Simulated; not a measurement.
NiO:
```
CELL_PARAMETERS angstrom
      1.47384     0.85092     4.79310
     -1.47384     0.85092     4.79310
      0.00000    -1.70184     4.79310
ATOMIC_POSITIONS crystal
  Ni 0.00000 0.00000 0.00000
  O  0.25000 0.25000 0.25000
  Ni 0.50000 0.50000 0.50000
  O  0.75000 0.75000 0.75000
```
The run is spin-polarised; directions of the spins, atom by atom: ↑ 0 ↓ 0.

Relaxed with r²SCAN.

Problem. Give the Bader charges and basin volumes of the independent atoms, the unnamed program at the r²SCAN level (PAW).

Solution. 

```csv
atom,Bader charge (e),Bader volume (Å³)
Ni1,+1.25,8.3
O2,-1.25,9.8
```

Space group R-3m (nearly rock salt). The cell lies within 0.08 Å of space group Fm-3m (rock salt), so the lower symmetry may be a remainder of the relaxation or due to the spin order. Symmetry was held in the r²SCAN relaxation, as lowered by the spin order. Magnetic state: antiferromagnetic, chosen from 3 collinear starts compared on coarse meshes (ties went to the first, and starts can fall back to one state), not a proven ground state. Textbook magnetic order: antiferromagnetic. Other orbital occupations within this spin state were not tried. No Hubbard U is applied.

Potentials: the later of the program's two PAW sets.
